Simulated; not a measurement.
MoS:
```
MoS
1.0
    2.99884     0.00000     0.00000
    0.00000     2.99884     0.00000
    0.00000     0.00000     2.99884
Mo S
1 1
Direct
  0.00000   0.00000   0.00000
  0.50000   0.50000   0.50000
```

Relaxed with r²SCAN. Special points in fractions of this cell's reciprocal vectors: Γ (0.000, 0.000, 0.000); X (0.000, 0.500, 0.000); M (0.500, 0.500, 0.000); R (0.500, 0.500, 0.500).

### Question
List the band energies nearest the Fermi level at these points for the unnamed program at the r²SCAN with spin–orbit coupling level (PAW).

### Answer
In eV from the Fermi level; about four levels below and three above (degenerate sets whole), none deeper than 8.9 eV; points with the same levels are listed once.

```tsv
k	below	above
Γ	-2.65 -2.65 -2.65 -2.65	0.72 0.72 0.72 0.72
X	-4.60 -4.60 -3.28 -3.28	1.32 1.32 2.18 2.18
M	-1.31 -1.31 -1.24 -1.24	0.54 0.54 2.73 2.73
R	-8.83 -8.83 -8.83 -8.83	2.85 2.85 2.85 2.85
```

Space group Pm-3m (CsCl type). The cell is a constructed one: a structure type filled with these elements; neither database checked (COD, Materials Project) lists it. Whether it is the stable phase at ambient conditions was not checked. The r²SCAN relaxation kept the symmetry of its start; whether a distortion lowers the energy is not shown. No spin polarisation was allowed.

Potentials: the earlier of the program's two PAW sets. The files were generated under PBE; for other functionals the program regenerates the frozen cores, and for LDA and PBEsol the local potential too.
